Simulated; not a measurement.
Input:

Input:
```yaml
crystal:
  lattice:
    - [0.0, 1.9949507649, 1.9949507649]
    - [1.9949507649, 0.0, 1.9949507649]
    - [1.9949507649, 1.9949507649, 0.0]
  atoms:
    - { symbol: Li, position: [0.0, 0.0, 0.0] }
    - { symbol: F, position: [0.5, 0.5, 0.5] }
kpoints:
  mp_grid: { grid: [12, 12, 12] }
hamiltonian:
  xc: r2scan
  pseudopotentials: { kind: paw }
scf:
  occupations: { method: gaussian, width: 0.01 }
relax:
  f_tol: 0.01
  max_steps: 60
  cell: { stress_tol: 0.03 }
output: { eigenvalues: true }
```

Output (shortened):

```
Pseudopotential: Li, paw, valence charge 3
Pseudopotential: F, paw, valence charge 7
Functional definition: r2SCAN
Crystal: 2 atoms, lattice volume = 15.879 Å³
Basis set: ecut = 500 eV, 411 PW (Γ), exchange–correlation on 96×96×96 points (64 copies of the dense FFT grid, shifted against one another)
Bands: 9, of which v1, the nominal top of the filled ones, is band 5 counted from 1 (4 counted from 0)
Symmetry: 48 space group operations
Space group: Fm-3m (ITA 225), of the structure as read, at distance tolerance 2.5e-5 Å
k-points: 72 of 1728
SCF iter   1: F=—  HF=-1018.288587 eV  |F-HF|=—  |Δ(HF+E_count)|=         —  Δρ=7.43e-3  dr2=7.74e-3  dr2_τ=3.41e-2  ethr=1.77e-3  ⟨swp⟩=5.9  Hψ=4172  notcnv=0
preconditioner: auto → none
SCF iter   2: F=—  HF=-1018.331955 eV  |F-HF|=—  |Δ(HF+E_count)|=   4.34e-2  Δρ=4.33e-3  dr2=7.20e-4  dr2_τ=2.74e-4  ethr=7.74e-5  ⟨swp⟩=3.0  Hψ=2074  notcnv=0
SCF iter   3: F=—  HF=-1018.331901 eV  |F-HF|=—  |Δ(HF+E_count)|=   5.41e-5  Δρ=1.46e-3  dr2=1.58e-4  dr2_τ=2.72e-5  ethr=7.20e-6  ⟨swp⟩=2.4  Hψ=1151  notcnv=0
SCF iter   4: F=—  HF=-1018.331869 eV  |F-HF|=—  |Δ(HF+E_count)|=   3.23e-5  Δρ=3.77e-4  dr2=9.01e-6  dr2_τ=1.61e-6  ethr=1.58e-6  ⟨swp⟩=2.0  Hψ=788  notcnv=0
SCF iter   5: F=—  HF=-1018.331868 eV  |F-HF|=—  |Δ(HF+E_count)|=   9.63e-7  Δρ=5.47e-5  dr2=1.30e-7  dr2_τ=3.71e-8  ethr=9.01e-8  ⟨swp⟩=1.0  Hψ=648  notcnv=0
SCF iter   6: F=-1018.331868 eV  HF=-1018.331868 eV  |F-HF|=2.81e-9  |Δ(HF+E_count)|=   8.33e-8  Δρ=5.79e-6  dr2=1.49e-9  dr2_τ=4.77e-10  ethr=1.00e-9  ⟨swp⟩=4.0  Hψ=2868  notcnv=0
SCF 1 converged in 6 iterations: F = -1018.331868 eV  dr2 = 1.49e-9
relax step   1: F+E_penalty+E_count = -1018.33186795 eV  Δ(F+E_penalty+E_count) = +0.000e0 eV  max|allowed force component| = 0.0 eV/Å  Δτ_max = 0.0000 Å  P = +0.017 GPa  Ω = 15.879 Å³  (6 SCF iters, dr2 threshold 1.00e-7 eV, accepted)
Crystal: 2 atoms, lattice volume = 15.879 Å³
iter 1 solved again at ethr=5.32e-9 eV; its pass at ethr=3.10e-3 eV (dr2=5.32e-7 eV) is discarded
SCF iter   1: F=—  HF=-1018.331868 eV  |F-HF|=—  |Δ(HF+E_count)|=         —  Δρ=5.76e-6  dr2=1.47e-9  dr2_τ=4.74e-10  ethr=5.32e-9  ⟨swp⟩=3.3  Hψ=6024  notcnv=0
preconditioner: auto → none
SCF iter   2: F=—  HF=-1018.331868 eV  |F-HF|=—  |Δ(HF+E_count)|=   3.44e-9  Δρ=2.50e-6  dr2=2.74e-10  dr2_τ=8.76e-11  ethr=1.47e-11  ⟨swp⟩=2.0  Hψ=939  notcnv=0
SCF iter   3: F=—  HF=-1018.331868 eV  |F-HF|=—  |Δ(HF+E_count)|=  5.18e-10  Δρ=1.05e-6  dr2=7.42e-11  dr2_τ=1.34e-11  ethr=2.74e-12  ⟨swp⟩=2.0  Hψ=1008  notcnv=0
SCF iter   4: F=-1018.331868 eV  HF=-1018.331868 eV  |F-HF|=1.14e-12  |Δ(HF+E_count)|=  2.64e-11  Δρ=1.19e-7  dr2=6.36e-13  dr2_τ=1.84e-13  ethr=1.00e-12  ⟨swp⟩=3.0  Hψ=2560  notcnv=0
SCF 2 converged in 4 iterations: F = -1018.331868 eV  dr2 = 6.36e-13
relax step   2: F+E_penalty+E_count = -1018.33186795 eV  Δ(F+E_penalty+E_count) = -5.734e-10 eV  max|allowed force component| = 0.0 eV/Å  Δτ_max = 0.0000 Å  P = +0.017 GPa  Ω = 15.879 Å³  stress off target by 1.71e-2 GPa  SCF on the basis re-selected at this …
basis re-selected at this cell: Δ(F+E_penalty+E_count) = -5.734e-10 eV, ΔP =  0.000 GPa vs the last step
the relaxation is at rest under the 48 symmetry operations that the run kept from its start: a minimum is not shown …
SCF converged after 4 iterations
Stability not checked: this state was not tested for a lower state beside it, because too few of the mixer's solves of this state at the end of the SCF gave a …
Free energy (F): -1018.331868 eV
Harris-Foulkes:  -1018.331868 eV  (|F-HF|=1.14e-12)
Internal energy: -1018.331868 eV  (E = F + TS)
E sigma→0 (E₀):  -1018.331868 eV
Fermi energy:    5.762736 eV
--- Per-component energies (eV) ---
  E_band       = -126.281641
  E_kinetic    = 232.559107
  E_local      = -634.479704  (includes V_loc(G=0)·N_el)
  E_nonlocal   = 39.688527
  E_hartree    = 222.651242
  E_xc         = -91.166120
  E_vxc        = -133.351860  (∫ρ·V_xc dr)
  E_paw        = -225.105117  (= ΣΔE_a)
  E_vpaw       = -85.666968  (= ΣTr[D̂ρ^β])
  E_aug_tail   = 0.001152  (compensation charges beyond the density's cutoff)
  E_vtau       = 9.665628  (kinetic-family band-sum trace: ∫τ·v_τ [+ j·A + Jᵃ·Aᵃ] dr)
  E_ewald      = -562.449564
  E_core_change = -0.031392  (= ΣΔE_core)
  E_smearing   =  0.000000  (= −TS)
  E_closure    = 0.000000  (closes the sum)
  Σ components = -1018.331868   (vs F -1018.331868, Δ=0.00e0)
  [band-id]    e_kinetic+e_local+e_nonlocal+2·e_hartree+e_vxc+e_vpaw+e_augmentation_tail+e_vtau = -126.281633   (vs E_band -126.281641, Δ=7.97e-6)
--- Forces (eV/Å), atoms counted from 1 ---
  atom   1  Li     0.00000000     0.00000000     0.00000000
  atom   2  F      0.00000000     0.00000000     0.00000000
  max |Σ_I F_I| component: 0.0 eV/Å
--- Stress (GPa, compression-positive) ---
        0.017111       0.000000       0.000000
        0.000000       0.017111       0.000000
        0.000000       0.000000       0.017111
  P = ⅓ Tr σ = 0.0171 GPa (0.171 kbar)
--- Band table (eV; the first three rows and the last of 72) ---
  k-point 0: bands = ["-41.2412", "-20.5872", "0.5982", "0.5982", "0.5982", "10.9273", "26.5151", "26.5151", "26.5151"]
  k-point 1: bands = ["-41.2369", "-20.5593", "0.3899", "0.5806", "0.5806", "11.1400", "24.0019", "25.3834", "25.3834"]
  k-point 2: bands = ["-41.2250", "-20.4818", "-0.1455", "0.5334", "0.5334", "11.6608", "21.6803", "24.0757", "24.0757"]
  k-point 71: bands = ["-41.1592", "-19.8958", "-1.5523", "-1.5523", "-0.2394", "17.0840", "17.0840", "19.6574", "21.6397"]
--- Relaxed structure (1 steps of the walk, 1 accepted, 1 SCFs on fresh bases) ---
  F+E_penalty+E_count = -1018.33186795 eV   max|allowed force component| = 0.0 eV/Å   (the final SCF, on the basis selected at the relaxed cell)
  cell:  # Å, volume = 15.8791 Å³
    - [0.0, 1.9949507649, 1.9949507649]
    - [1.9949507649, 0.0, 1.9949507649]
    - [1.9949507649, 1.9949507649, 0.0]
  atoms:
    - { symbol: Li, position: [0.0, 0.0, 0.0] }
    - { symbol: F, position: [0.5, 0.5, 0.5] }
```

Cost: around 7 core-seconds (rough) on shared cores.

The r²SCAN relaxation kept the symmetry of its start.

Potentials: the later of the program's two PAW sets.

The program is a plane-wave DFT code.
